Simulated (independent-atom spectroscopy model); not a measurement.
**MgCo₂P₂O₈F₂: microprobe k-ratios**

Material: MgCo₂P₂O₈F₂, density 3.442 g/cm³ (from a DFT-relaxed cell). Simulated microprobe data: single-scattering Monte Carlo (8000 tracks, Dirac elastic cross sections, Joy-Luo stopping), k-ratios against notional pure-element standards, absorption on the way out, no fluorescence or Coster-Kronig feeding. H to Be give no line. Absorption of lines under 1 keV comes from tables that are poor there, so their k-ratios are uncertain by tens of per cent; lines near an edge of the matrix are ill-defined too.

Input settings:

```yaml
task: "epma"
elements: ["Mg", "Co", "P", "O", "F"]
counts: [1, 2, 2, 8, 2]
density: 3.442   # g/cm^3
beam_energy: 20.0   # keV
take_off_angle: 40   # deg
```

Beam 20 keV at normal incidence, take-off angle 40°.

| line | mass share (%) | k-ratio | k / mass fraction | escaping fraction | mean depth (nm) |
| --- | --- | --- | --- | --- | --- |
| Mg Kα | 6.6 | 0.0259 | 0.39 | 0.30 | 910 |
| Co Kα | 31.8 | 0.279 | 0.88 | 0.98 | 680 |
| P Kα | 16.7 | 0.118 | 0.70 | 0.63 | 880 |
| O Kα | 34.6 | 0.184 | 0.53 | 0.25 | 960 |
| F Kα | 10.3 | 0.0269 | 0.26 | 0.16 | 950 |

Run: 0.71 s of CPU time on 1 thread of Intel(R) Xeon(R) Processor @ 2.60GHz (shared host), peak memory 0.87 GiB. The time includes the standards where they had not yet been cached.
